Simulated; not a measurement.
Computed with DFT PBE, scalar-relativistic, plane waves, PAW. Settings: cutoff 420 eV, Γ-centred meshes no coarser than 0.19 Å⁻¹ for metals and 0.3 Å⁻¹ for insulators (2π included), Gaussian smearing.

All energies are static (0 K, no zero-point motion). Only the structures computed here compete, so a lower one can exist. The k mesh leaves about 4 meV/atom of noise in metals. Compounds of this kind are mostly antiferromagnets with correlated d electrons. The runs began with parallel moments and used no Hubbard U, so such a phase can lie too high, and one that is known to be stable (NiO, say) can come out unstable. Magnetic atoms first started from parallel or listed moments, and other orders weren't tried. The functional can misorder magnetic and non-magnetic phases.

Q: Which is lower for MnCl, the caesium chloride or the rock salt structure, and by how much?

A: The rock salt structure, by 13 meV/atom. It takes 17.9 Å³/atom against 16.4.

Time and hardware: 4 of the runs behind this (inputs of 2 to 20 atoms) took 17 s to 3.8 min of wall time each, on 1 to 4 threads of Arm Neoverse V2 or Intel Xeon 6975P-C (Granite Rapids), where recorded. Some hosts were shared, and the program was a development build.
